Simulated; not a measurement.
**How far is PAW off for TiHg?**

```
Ti Hg
1.0
     3.05523    0.00000    0.00000
     0.00000    3.05523    0.00000
     0.00000    0.00000    4.15512
Ti Hg
1 1
Direct
  0.50000 0.50000 0.50000
  0.00000 0.00000 0.00000
```

Atoms are numbered in the order listed.

Structure from Materials Project entry mp-1526 (possibly hypothetical), not relaxed further. The listed cell was then made from it by scaling, straining or moving an atom.

Other magnetic orders may lie lower; this is the state that the run reached.

No spin–orbit coupling, which matters for the heavy atoms here.

Levels of theory: DFT, r2SCAN, PAW with the program's default frozen-core files, scalar-relativistic; DFT, r2SCAN, all-electron PAW with datasets made for the crystal, scalar-relativistic; DFT, r2SCAN, all-electron LAPW, scalar-relativistic.

For PAW: a Γ-centred 12×12×9 k mesh, Fermi–Dirac smearing of 0.03 eV, cutoff 500 eV, spin-polarised from start moments Ti1 1 μB; the PAW files were made with PBE, and the program remakes their frozen cores for this functional. The crystal-made all-electron datasets (AE datasets) take a cutoff of 260 eV at this cell. LAPW targets a basis error of 0.5 meV/atom. The runs share mesh, smearing and spin set-up. Plane-wave (PAW) pressures include the program's estimate of the Pulay term.

Stress and pressure are positive in compression.

The change that made this cell: volume scaled by 1.04.

Spin–orbit coupling is left out, which moves gradients at and beside heavy atoms by some per cent and at worst by a factor of two.

In a metal, gradients converge slowly with the k mesh: the values move by tens of per cent from one mesh to another, at times in sign, so only the comparison on one mesh counts.

| quantity | PAW | AE datasets | LAPW |
| --- | --- | --- | --- |
| pressure (GPa) | -4.38 | -4.37 | -4.39 |
| stress xx (GPa) | -4.68 | -4.68 | -4.70 |
| stress zz (GPa) | -3.78 | -3.74 | -3.76 |
| moment of the cell (μB) | 1.152 | 1.155 | 1.155 |
| field gradient Vzz at Ti1 (10²¹ V/m²) | 2.18 | 2.19 | – |
| field gradient Vzz at Hg2 (10²¹ V/m²) | -26.98 | -26.96 | – |

PAW's pressure differs from the LAPW value by about 0.01 GPa or less.

Cost: 3 timed runs behind this (inputs of 2 atoms) took 40 s to 2.2 min of wall time each, on one thread (processor not recorded). The program was a development build.
